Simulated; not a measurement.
Free-standing sheets of Ge2H, lonsdaleite (111) sheet of 2 bilayers layer and SrTi2O5, perovskite (001) sheet AB2X5 layer are relaxed with r²SCAN+D4 (plane waves, PAW), and their levels computed with HSE06. Aligned at the vacuum level, what band offsets and what type of junction result?

Ge2H: VBM -4.76, CBM -3.54 eV; SrTi2O5: VBM -5.86, CBM -3.20 eV. Valence offset 1.10 eV (Ge2H higher), conduction offset 0.34 eV (Ge2H lower): type I (straddling).

Natural alignment of Kohn–Sham levels: no interface dipole, strain or quasiparticle shift.

All cells were relaxed under the symmetry of their starts (and spin orders); stability against distortions was not tested throughout. Rows with no word on spin ran without spin polarisation. Scalar-relativistic: spin–orbit coupling is off unless named, which matters more the heavier the elements. Constructed layers (a layer type filled with these elements): Ge2H, lonsdaleite (111) sheet of 2 bilayers layer; SrTi2O5, perovskite (001) sheet AB2X5 layer.

Potentials: the later of the program's two PAW sets.

Edges and masses are those of Kohn–Sham bands, whose gap is no quasiparticle gap.
